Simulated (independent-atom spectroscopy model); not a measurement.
Simulated ion backscattering from a thin film (Rutherford cross sections with L'Ecuyer screening, mean atomic weights, no energy loss or resonances); ideal resolution, and atoms about as light as the ion give no peak. Conditions: 2 MeV ⁴He ions, scattering angle 120°.

Question: Which composition gives this spectrum?

```
energy (keV)  relative intensity
        1612                26.0
        1812               100.0
```

In this model the signal per atom, relative to the largest, is 0.260 for the peak at 1612, 1.00 for the peak at 1812.

A. FeSb₂
B. FeSb₃
C. FeSb
D. Fe₂Sb

Answer: C. Assignments: 1612 Fe, 1812 Sb. Intensity over signal per atom gives Fe 26.0/0.260 ≈ 100, Sb 100.0/1.00 ≈ 100, in the ratio 1 : 1.
